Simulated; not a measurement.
InSb (NiAs type, space group No. 194), a = 4.173 Å, b = 4.173 Å, c = 7.349 Å, α = 90.00°, β = 90.00°, γ = 120.00°.

Relaxed with PBEsol.

Q: Decompose the optical modes at the zone centre into irreducible representations, and say which are infrared and Raman allowed.

A: Point group 6/mmm: Γ_opt = A2u + B1g + B2u + E1u + E2g + E2u. Infrared: A2u, E1u. Raman: E2g.

Q: Assign frequencies (DFPT, the unnamed program at the PBEsol level (PAW)).

A: E2u 76, E2g 78, B1g 99, A2u 102, E1u 113, B2u 114 cm⁻¹.

Subscripts of B labels follow the axes of the standard setting.

Space group P6_3/mmc (NiAs type). The start of the workflow was typed in or built on a structure type; neither database checked (COD, Materials Project) lists it. It is not the phase usual at ambient conditions (space group No. 216). The cell was relaxed with PBEsol under the symmetry of its start; of distortions, only those at the zone centre were tested. As this level gives no gap, phonon frequencies hold no LO–TO term and depend on the k-mesh and smearing (Fermi–Dirac, 0.1 eV here). Scalar-relativistic: spin–orbit coupling is off unless named, which matters more the heavier the elements.

Potentials: the earlier of the program's two PAW sets. The files were generated under PBE; for other functionals the program regenerates the frozen cores, and for LDA and PBEsol the local potential too.
